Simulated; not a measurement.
Input deck for the program, then the block of the output on the nuclei.

The start is a measured structure from the Crystallography Open Database (COD).

```yaml
crystal:
  lattice:
    - [7.73475, -4.11275, 0.0]
    - [7.73475, 4.11275, 0.0]
    - [-2.21398, 0.0, 6.33454]
  atoms:
    - { symbol: Hf, position: [0.87911, 0.12089, 0.25] }
    - { symbol: Hf, position: [0.12089, 0.87911, 0.75] }
    - { symbol: Tl, position: [0.87475, 0.62371, 0.23053] }
    - { symbol: Tl, position: [0.37629, 0.12525, 0.26947] }
    - { symbol: Tl, position: [0.12525, 0.37629, 0.76947] }
    - { symbol: Tl, position: [0.62371, 0.87475, 0.73053] }
    - { symbol: Pb, position: [0.37679, 0.62321, 0.25] }
    - { symbol: Pb, position: [0.62321, 0.37679, 0.75] }
    - { symbol: S, position: [0.9939, 0.1977, 0.0028] }
    - { symbol: S, position: [0.8023, 0.0061, 0.4972] }
    - { symbol: S, position: [0.0061, 0.8023, 0.9972] }
    - { symbol: S, position: [0.1977, 0.9939, 0.5028] }
    - { symbol: S, position: [0.7704, 0.4434, 0.4638] }
    - { symbol: S, position: [0.5566, 0.2296, 0.0362] }
    - { symbol: S, position: [0.2296, 0.5566, 0.5362] }
    - { symbol: S, position: [0.4434, 0.7704, 0.9638] }
kpoints:
  mp_grid: { grid: [4, 4, 5] }
scf:
  occupations: { method: fermi_dirac, width: 0.02 }
hamiltonian:
  xc: pbe
  pseudopotentials: { kind: paw }
output:
  forces: true
  stress: true
  populations: true
  efg:
    quadrupole_moments_barn: { Hf: 3.365, S: -0.0694 }
    contact_densities: true
  write_density: true
  write_potential: true
  elf: true
  volumetric_format: npy
relax:
  f_tol: 0.02
  max_steps: 60
```

```sh
dft run input.yaml --threads 1 --pin off --max-ram 3072MiB --backend cpu --events-out ev --progress --plain --runs-dir out
```

The run relaxes the ions first, and the block belongs to the relaxed positions.

Of the output, the block on the nuclei alone is shown; the set-up, the SCF iterations, energies, forces and stress are cut. One atom of each set with nearly equal values is shown.

```
--- PAW observables at the nuclei: V_zz in 10²¹ V/m², potentials from the cell's mean, atoms counted from 1 ---
  atom   1  Hf V_zz =    +1.811949   η = 0.3175   by run symmetry: allowed   C_q = +147.4299 MHz
            electrostatic potential = -14174.005882 V   contact ρ = 7528592.627517 e/Å³
  atom   3  Tl V_zz =    -7.038204   η = 0.9603   by run symmetry: allowed
            electrostatic potential = -17132.173882 V   contact ρ = 15283991.618595 e/Å³
  atom   7  Pb V_zz =    +5.086711   η = 0.3207   by run symmetry: allowed
            electrostatic potential = -17478.153001 V   contact ρ = 16532734.115819 e/Å³
  atom   9  S  V_zz =    +3.224469   η = 0.2750   by run symmetry: allowed   C_q = -5.4109 MHz
            electrostatic potential = -1636.768768 V   contact ρ = 19767.622174 e/Å³
  atom  13  S  V_zz =    -3.269520   η = 0.6119   by run symmetry: allowed   C_q = +5.4865 MHz
            electrostatic potential = -1636.821008 V   contact ρ = 19768.859856 e/Å³
```

The relaxation (3 steps) took 3.4 min of wall time (3.4 min of CPU time) and 1.3 GiB at its peak, on 1 thread of Arm Neoverse V2 (aarch64; 8 cores open to the job, memory cap 3.0 GiB, no GPU), a shared host with a load of 0.5 a core.

Spin–orbit coupling is left out, which by the program's warning shifts gradients at and beside heavy atoms such as Pb and Tl by some per cent, and by up to a factor of two.
